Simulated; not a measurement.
WSi2 (space group P6_222)

```yaml
crystal:
  lattice:
    - [4.57585, 0.00000, 0.00000]
    - [-2.28792, 3.96280, 0.00000]
    - [0.00000, 0.00000, 6.60345]
  atoms:
    - { symbol: Si, position: [0.83619, 0.67239, 0.50000] }
    - { symbol: Si, position: [0.16381, 0.83619, 0.83333] }
    - { symbol: Si, position: [0.32761, 0.16381, 0.16667] }
    - { symbol: Si, position: [0.16381, 0.32761, 0.50000] }
    - { symbol: Si, position: [0.83619, 0.16381, 0.83333] }
    - { symbol: Si, position: [0.67239, 0.83619, 0.16667] }
    - { symbol: W, position: [0.00000, 0.50000, 0.16667] }
    - { symbol: W, position: [0.50000, 0.00000, 0.50000] }
    - { symbol: W, position: [0.50000, 0.50000, 0.83333] }
```

The slice is a (1 -1 0 0) plane (indices of the conventional cell) through the point (0.328, 0.164, 0.167) (fractional), spanned by u = [110] and v = [001] in vectors of this cell: u (4.58 Å) and v (6.60 Å, at 90° to u). It covers one period; positions are fractions (u, v).

Level of theory: PBEsol (plane waves to 420 eV, PAW, scalar-relativistic). k mesh 8×8×5. Near the nuclei the fields are pseudised (PAW); where an atom keeps semicore shells as valence, they peak there. At this level the bands of WSi2 touch or barely overlap. Spin-orbit coupling is left out, though W is heavy. This structure of WSi2 comes from the Materials Project and wasn't matched to a measured cell, so whether it has been observed is unchecked; the measured ambient cells at hand have space group No. 139. WSi2 is run without spin polarisation. WSi2 was relaxed with its symmetry unable to fall.

Question: Predict the map of the electron localisation function (ELF) on the slice.

Answer: 
```
|xxxx4488775544444444444466888844xx|
|3355889977554433333333334466776633|
|8899997755333333332222223344667788|
|9988663311111122333333333333557788|
|7755220000000000223344444444667788|
|6622112233331100114466665555779988|
|5511226688885511115588885544779999|
|5511338899996622226699996644779999|
|4400226688775511227799996644668888|
|3300002233331111447799886644557766|
|3311000000000033667788775544444444|
|3322221111224477888888664433333333|
|3333333344668899998877775544332222|
|3333334455889977443344777766443333|
|4444444466887733xxxxxx669977554444|
|55444444667766xxxxxxxx559988665555|
|5555444455665511xxxxxx558877555555|
|6655443333556655443344555544334466|
|7766552222336688888877553322224466|
|9988663322224477888877441111225588|
|8888775533223355777766332222446688|
|3344556644333355666655443355665533|
|xxxx2266664444445555555566777733xx|
|xxxx2277775544444455555577998833xx|
```
Scale: ten equal steps from 0.17 (start of '0') to 0.75 (end of '9'), in the order '0123456789'. Values: electron localisation function (ELF). The map has 17 points along u (two characters each, u = 0 at the left) and 24 along v (v = 0 in the bottom row). Points within 0.5 Å of a nucleus are blanked (x), as the pseudised field means little there.
